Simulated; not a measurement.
SrTe (rock salt, Fm-3m), r²SCAN in a plane-wave PAW code: ε∞ = 5.31, cell volume 75.39 Å³. Infrared-active transverse modes:

```csv
ω_TO (cm⁻¹),oscillator strength S_xx (e²/amu)
116.7,0.1077
```

### Question
Compute the static dielectric constant.

### Answer
Each mode adds (4.921e7/V) S/ω²: 5.16. So ε0 = 10.5.

### Question
What LO frequency does the Lyddane–Sachs–Teller relation give?

### Answer
ω_LO = ω_TO √(ε0/ε∞) = 164 cm⁻¹.

The cell was relaxed with r²SCAN under the symmetry of its start; of distortions, only those at the zone centre were tested. Scalar-relativistic: spin–orbit coupling is off unless named, which matters more the heavier the elements.

Potentials: the later of the program's two PAW sets.
